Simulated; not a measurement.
Strain response of Ba$_{2}$Cd

All numbers below come from an electronic-structure code, DFT PBEsol, scalar-relativistic, plane waves, PAW. Run with 420 eV cutoff, 8×8×4 k-mesh, Gaussian smearing of 0.10 eV, no spin polarisation.

The relaxed crystal:

```xyz
6
Lattice="4.2035 0.0000 0.0000 0.0000 4.2035 0.0000 0.0000 0.0000 14.8238" Properties=species:S:1:pos:R:3 pbc="T T T"
Ba    0.0000    0.0000    5.4614
Ba    2.1017    2.1017    1.9505
Ba    2.1017    2.1017   12.8733
Ba    0.0000    0.0000    9.3624
Cd    0.0000    0.0000    0.0000
Cd    2.1017    2.1017    7.4119
```

Deformation: all cell vectors scaled alike, the atoms relaxed, all within the symmetry that the strain leaves. Energies are extrapolated to zero smearing.

| strain (%) | ΔE (meV/atom) | a (Å) | b (Å) | c (Å) |
| --- | --- | --- | --- | --- |
| -3.0 | 17.6 | 4.077 | 4.077 | 14.379 |
| -2.0 | 7.3 | 4.119 | 4.119 | 14.527 |
| -1.0 | 1.5 | 4.161 | 4.161 | 14.676 |
| +0.0 | 0.0 | 4.203 | 4.203 | 14.824 |
| +1.0 | 2.4 | 4.245 | 4.245 | 14.972 |
| +2.0 | 8.5 | 4.288 | 4.288 | 15.120 |
| +3.0 | 18.0 | 4.330 | 4.330 | 15.269 |

Problem. What stiffness (1/V) d²E/dε² at zero strain does a cubic fit over all points give?

Solution. A cubic fit gives (1/V) d²E/dε² = 145 GPa at zero strain (nine times the bulk modulus at fixed shape).

Wall time of the runs with 6 atoms in the input, where recorded: PBEsol single point, 27 s on one thread of Arm Neoverse V1; PBEsol relaxation (6 runs), 59 to 89 s each on one thread of Arm Neoverse V2. This isn't a like-for-like benchmark. The hosts were shared, and the program was a development build.
